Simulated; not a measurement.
## AlB2-type RaNi2

Level of theory: DFT, PBEsol, scalar-relativistic, collinear spin; plane waves to 600 eV with PAW datasets, 8×8×6 k-mesh, Gaussian smearing of 0.05 eV; PAW files: the program's generated set soft_2.

```cif
data_structure
_symmetry_space_group_name_H-M 'P 1'
_symmetry_Int_Tables_number 1
_cell_length_a 4.1120
_cell_length_b 4.1120
_cell_length_c 4.8755
_cell_angle_alpha 90.000
_cell_angle_beta 90.000
_cell_angle_gamma 120.000
_cell_volume 71.39
loop_
_atom_site_label
_atom_site_type_symbol
_atom_site_fract_x
_atom_site_fract_y
_atom_site_fract_z
_atom_site_occupancy
Ra1 Ra 0.00000 0.00000 0.00000 1
Ni1 Ni 0.33333 0.66667 0.50000 1
Ni2 Ni 0.66667 0.33333 0.50000 1
```

The cell came from substitution into a structure type; no database entry of this phase was matched, which doesn't show that none exists.

Magnetic state: non-magnetic, site spin moments none.

The pressure at this geometry is -4.5 GPa.

**Question.** Which orbitals carry the states at the Fermi level, and how many states are there?

**Answer.** Within 0.1 eV of it: Ni 3d 95 % (shares among the projected shells; no valence p shell of Ni is among them). The Fermi level sits on a steep edge: the density of states is 11.6, 1.5 and 0.5 states/eV per cell at −0.1, 0 and +0.1 eV.

Density of states (tetrahedra, averaged over 0.5 eV; states/eV per cell of 3 atoms; energy in eV from the Fermi level; projections on Löwdin-orthogonalised atomic orbitals, summed over sites):

| E | total | Ni 3d up | Ni 3d down | Ni 4s | Ra 7s | Ra 6p |
| --- | --- | --- | --- | --- | --- | --- |
| -5.10 | 0.1 | 0.0 | 0.0 | 0.0 | 0.0 | 0.0 |
| -4.60 | 0.2 | 0.0 | 0.0 | 0.1 | 0.1 | 0.0 |
| -4.10 | 0.4 | 0.0 | 0.0 | 0.2 | 0.1 | 0.0 |
| -3.60 | 0.8 | 0.0 | 0.0 | 0.5 | 0.1 | 0.1 |
| -3.10 | 1.8 | 0.2 | 0.2 | 1.2 | 0.1 | 0.1 |
| -2.60 | 1.2 | 0.3 | 0.3 | 0.4 | 0.1 | 0.0 |
| -2.10 | 6.0 | 2.5 | 2.5 | 0.6 | 0.2 | 0.0 |
| -1.60 | 10.1 | 4.6 | 4.6 | 0.1 | 0.4 | 0.0 |
| -1.10 | 8.7 | 3.7 | 3.7 | 0.5 | 0.2 | 0.1 |
| -0.60 | 8.4 | 3.6 | 3.6 | 0.5 | 0.1 | 0.1 |
| -0.10 | 6.6 | 3.0 | 3.0 | 0.3 | 0.1 | 0.0 |
| 0.40 | 2.0 | 0.6 | 0.6 | 0.3 | 0.2 | 0.0 |
| 0.90 | 1.8 | 0.3 | 0.3 | 0.4 | 0.3 | 0.0 |
| 1.40 | 1.7 | 0.2 | 0.2 | 0.3 | 0.3 | 0.0 |
| 1.90 | 2.6 | 0.2 | 0.2 | 0.3 | 0.1 | 0.0 |
| 2.40 | 3.0 | 0.1 | 0.1 | 0.2 | 0.1 | 0.0 |
| 2.90 | 2.6 | 0.1 | 0.1 | 0.1 | 0.1 | 0.0 |
| 3.40 | 1.9 | 0.0 | 0.0 | 0.1 | 0.0 | 0.0 |
| 3.90 | 0.4 | 0.0 | 0.0 | 0.0 | 0.0 | 0.0 |

Spin–orbit coupling, which matters for such heavy elements, is left out. The starting moments died out; a magnetic state reached from other starts isn't excluded.

Time and hardware: the run behind this (3 atoms in its input, 3 SCF iterations) took 30 s of wall time on 4 threads (processor not recorded). The program was a development build.
